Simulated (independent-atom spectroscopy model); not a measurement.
## Microprobe k-ratios of Cd₈Ag₅

Material: Cd₈Ag₅, density 9.464 g/cm³ (from a DFT-relaxed cell). k-ratios are calculated against notional pure-element standards by Monte Carlo with 8000 tracks; absorption is included, secondary fluorescence is not, and H to Be give no line.

Beam 15 keV at normal incidence, take-off angle 40°.

```
 line  mass share (%)  k-ratio  k / mass fraction  escaping fraction  mean depth (nm)
Cd Lα            62.5    0.623               1.00               0.89              170
Ag Lα            37.5    0.376               1.00               0.88              170
```

Run: 2.2 s of CPU time on 1 thread of Intel(R) Xeon(R) Processor @ 2.60GHz (shared host), peak memory 0.87 GiB. The time includes the standards where they had not yet been cached.
